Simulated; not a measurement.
## A plane-wave run on AgI₂

Input file of the program:

```yaml
crystal:
  lattice:
    - [0.0, 4.54421, 4.54421]
    - [4.54421, 0.0, 4.54421]
    - [4.54421, 4.54421, 0.0]
  atoms:
    - { symbol: Ag, position: [0.0, 0.0, 0.0] }
    - { symbol: Ag, position: [0.25, 0.25, 0.25] }
    - { symbol: I, position: [0.625, 0.625, 0.625] }
    - { symbol: I, position: [0.125, 0.625, 0.625] }
    - { symbol: I, position: [0.625, 0.625, 0.125] }
    - { symbol: I, position: [0.625, 0.125, 0.625] }
  symmetry: { tolerance: 0.0003 }
kpoints:
  mp_grid: { grid: [7, 7, 7], shift: [0, 0, 0] }
  band_path:
    path:
      - [0.0, 0.0, 0.0]
      - [0.5, 0.0, 0.5]
      - [0.625, 0.25, 0.625]
      - [0.375, 0.375, 0.75]
      - [0.0, 0.0, 0.0]
      - [0.5, 0.5, 0.5]
      - [0.5, 0.25, 0.75]
      - [0.5, 0.0, 0.5]
    npoints: 8
magnetization:
  spin_polarized: false
scf:
  occupations: { method: fermi_dirac }
  lower_state_search: "off"
  max_iter: 200
hamiltonian:
  pseudopotentials: { kind: paw }
  xc: pbe
basis:
  ecutwfc: 420
  fft_grid_basis: typed
output:
  forces: true
  stress: true
  eigenvalues: true
  bader: true
  populations: true
  elf: true
  write_potential: true
  volumetric_format: npy
  dos:
    e_range: [-12, 8]
    de: 0.05
    projected: { site_lists: { Ag: [Ag], I: [I] } }
checkpoint:
  read: saved_state
```

The saved state is an earlier solution for the same cell, perhaps on another mesh. 

Excerpt of what it printed:

```
Pseudopotentials: kind: paw
Pseudopotential: Ag, paw, valence charge 19, recommended cutoff 420 eV (normal), Ag.paw
Pseudopotential: I, paw, valence charge 17, recommended cutoff 420 eV (normal), I.paw
Functional definition: PBE
  exchange = pbe_x(kappa = kappa, mu = beta*pi^2/3)
  correlation = pbe_c(beta = beta)
Crystal: 6 atoms, lattice volume = 187.674 Å³
Basis set: ecut = 420 eV, 3695 PW (Γ), exchange–correlation on 90×90×90 points (8 copies of the dense FFT grid, shifted against one another)
Bands: 64, of which v1, the nominal top of the filled ones, is band 53 counted from 1 (52 counted from 0)
Symmetry: 48 space group operations
Space group: Fd-3m (ITA 227), of the structure as read, at distance tolerance 1.7e-3 Å
k-points: 20 of 343
Initial density: read from a saved state, or passed on in memory by an earlier SCF of this step, an earlier step, the calling program or the single point that the run made first
Functional: x = pbe(κ = 0.804, μ = 0.2195), c = pbe(β = 0.0667)
SCF iter   1: F=—  Δρ=3.77e-3  dr2=7.94e-2
SCF iter   2: F=—  Δρ=2.09e-3  dr2=2.77e-2
SCF iter   3: F=—  Δρ=4.26e-4  dr2=4.88e-4
SCF iter   4: F=—  Δρ=1.98e-4  dr2=7.81e-5
SCF iter   5: F=—  Δρ=6.95e-5  dr2=1.13e-5
SCF iter   6: F=—  Δρ=1.44e-5  dr2=7.66e-7
SCF iter   7: F=—  Δρ=6.26e-6  dr2=1.10e-7
SCF iter   8: F=-45227.5862 eV  Δρ=1.67e-6  dr2=7.18e-9
Free energy (F): -45227.5862 eV
Harris-Foulkes:  -45227.5862 eV  (|F-HF|=3.86e-9)
Internal energy: -45227.4160 eV  (E = F + TS)
E sigma→0 (E₀):  -45227.5011 eV
Entropy (-TS):   -0.1702 eV (-28.372 meV/atom)
Fermi energy:    9.3540 eV
--- Per-component energies (eV) ---
  E_band       = -2111.3032
  E_kinetic    = 1818.4447
  E_local      = -12942.5828  (includes V_loc(G=0)·N_el)
  E_nonlocal   = -202.4325
  E_hartree    = 6340.0276
  E_xc         = -880.3604
  E_vxc        = -981.3599  (∫ρ·V_xc dr)
  E_paw        = -27066.3931  (= ΣΔE_a)
  E_vpaw       = -2483.4296  (= ΣTr[D̂ρ^β])
  E_aug_tail   = 0.0006  (compensation charges beyond the density's cutoff)
  E_ewald      = -12294.1201
  E_smearing   = -0.1702  (= −TS)
--- Stress (GPa, compression-positive) ---
        6.0596       0.0000       0.0000
        0.0000       6.0596       0.0000
        0.0000       0.0000       6.0596
  P = ⅓ Tr σ = 6.0596 GPa (60.596 kbar)
--- Bader charges: 6 sites ---
  site symbol  charge [e]  shift [e]
     0     Ag      0.2970     0.0000
     1     Ag      0.2970     0.0000
     2      I     -0.1485     0.0000
     3      I     -0.1485     0.0000
     4      I     -0.1485     0.0000
     5      I     -0.1485     0.0000
```

Origin: a known structure type with other elements, at an estimated volume, so it need not be a known compound.

Run time: the run behind this (6 atoms in its input) took 58 s (wall time) on one thread (processor not recorded). The program was a development build.
